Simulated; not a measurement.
# CmSb, relaxed from a CuPt-type start to space group Fm-3m (read at 0.02 Å)

The computed numbers are results of PBEsol, scalar-relativistic (collinear spin) in a plane-wave PAW code at 420 eV, Γ-centred 8×8×8 mesh, 0.05 eV Gaussian smearing. The datasets are the program's generated set soft_2.

```
Cm Sb
1.0
     2.18913    1.26389    3.58794
    -2.18913    1.26389    3.58794
     0.00000   -2.52779    3.58794
Cm Sb
1 1
Direct
  0.50000 0.50000 0.50000
  0.00000 0.00000 0.00000
```

This is a trial structure: such lanthanide and actinide compounds mostly take the rock-salt structure.

Magnetic state: ferromagnetic, site spin moments Cm 6.75; Sb -0.07 μB.

Question: Which orbitals carry the states at the Fermi level, and how many states are there?

Answer: Within 0.1 eV of it: Cm 6d 56 %, Sb 5p 28 %, Cm 5f 14 % (shares among the projected shells). The density of states at the Fermi level is about 0.3 states/eV per cell, averaged over 0.3 eV.

Density of states (tetrahedra, averaged over 0.4 eV; states/eV per cell of 2 atoms; energy in eV from the Fermi level; projections on Löwdin-orthogonalised atomic orbitals, summed over sites):

```csv
E,total,Cm 5f up,Cm 5f down,Sb 5p,Cm 6d up,Cm 6d down
-4.85,0.0,0.0,0.0,0.0,0.0,0.0
-4.45,0.2,0.0,0.0,0.1,0.0,0.0
-4.05,0.7,0.1,0.0,0.3,0.1,0.0
-3.65,1.5,0.4,0.0,0.6,0.2,0.1
-3.25,3.8,2.7,0.0,0.7,0.1,0.1
-2.85,14.7,13.5,0.0,0.7,0.2,0.1
-2.45,1.0,0.3,0.0,0.5,0.1,0.1
-2.05,1.8,0.1,0.0,1.0,0.5,0.1
-1.65,4.4,0.2,0.1,2.4,0.7,0.9
-1.25,2.5,0.1,0.2,1.3,0.4,0.4
-0.85,1.3,0.1,0.2,0.6,0.3,0.1
-0.45,0.4,0.0,0.0,0.2,0.1,0.0
-0.05,0.3,0.0,0.0,0.1,0.1,0.1
0.35,1.7,0.0,1.1,0.1,0.1,0.4
0.75,12.1,0.0,11.4,0.1,0.2,0.2
1.15,4.2,0.0,3.4,0.2,0.4,0.3
1.55,1.1,0.0,0.3,0.1,0.4,0.1
1.95,1.4,0.0,0.2,0.2,0.6,0.2
2.35,1.3,0.0,0.1,0.1,0.6,0.3
2.75,2.3,0.0,0.1,0.2,1.1,0.5
3.15,2.6,0.0,0.1,0.2,1.3,0.5
3.55,2.4,0.0,0.1,0.2,1.0,0.7
3.95,1.9,0.0,0.0,0.2,0.3,0.9
4.35,2.9,0.0,0.0,0.4,0.9,1.2
4.75,2.0,0.0,0.0,0.3,0.4,0.8
5.15,1.3,0.0,0.0,0.3,0.3,0.3
```

Formal charges Cm³⁺, Sb³⁻ leave Cm³⁺ with an open 5f⁷ shell. The run still finds no gap: within 0.1 eV of the Fermi level the projected states are 56 % Cm 6d, 28 % Sb 5p, 14 % Cm 5f.

Hund's first rule gives Cm³⁺ with 7 f electrons 7 unpaired spins, a spin moment of 7 μB; the run has 6.75 μB on Cm (atomic spheres) and 7.18 f electrons on orthogonalised orbitals. The moment is close to the ion's, so in this run the shell is localised and nearly fully polarised.

Without a U the 5f levels of Cm lie too near the Fermi level, so their share of the states there, and what hangs on it, is overstated. These numbers lack spin–orbit coupling. The run wasn't fully tested for a lower electronic state. Site moments are of spin, integrated over atomic spheres. No antiparallel order was tried.

The run behind this (2 atoms in its input, 2 SCF iterations) took 11 s on 4 threads (processor not recorded). The program was a development build.
